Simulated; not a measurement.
How far is this GaSb₂ from the hull?

The calculation used DFT PBE, scalar-relativistic, plane waves, PAW. All cells share a 420 eV cutoff and Γ-centred k meshes spaced at most about 0.3 Å⁻¹ (about 0.25 or finer for metals, 2π included). No spin polarisation.

The zero of energy is the elements' standard structures at the same level; no fitted shifts are applied.

All energies are static (0 K, no zero-point motion). Spin–orbit coupling, which can matter for Sb, is left out.

The competitors are the elements and 3 reference phases of this chemical system (from databases or known types: Ga3Sb, GaSb, GaSb3), relaxed at the same level; other known phases may be missing.

The candidate was reached from: a relaxed cell, shaken at random and relaxed again.

Space group Amm2 (No. 38). a = 8.256 Å, b = 4.354 Å, c = 4.482 Å, α = 90.00°, β = 90.00°, γ = 90.00°
```
atom  site  symmetry       x       y       z
  Ga    2a       mm2  0.0000  0.5000  0.2540
  Sb    4c       .m. 0.3136  0.5000  0.6249
```

Problem. Is it stable, and against what?

Solution. Not stable. Its formation energy is 0.106 eV/atom. The lowest competing mixture at this composition is this:

```json
{"phase": "Sb", "space group": "-", "source": "element", "share of atoms": "0.3333", "ΔE_f (eV/atom)": "-0.0015"}
{"phase": "GaSb", "space group": "F-43m (No. 216)", "source": "COD", "share of atoms": "0.6667", "ΔE_f (eV/atom)": "-0.166"}
```

The lowest database cell of Sb (-0.0015) lies slightly below the reference, hence the non-zero entry.

The mixture lies at -0.111 eV/atom, and the candidate lies 0.22 eV/atom above it. The candidate matches no cell in the subsets of the Crystallography Open Database and the Materials Project at hand. A phase this far over the hull is unlikely to be made.
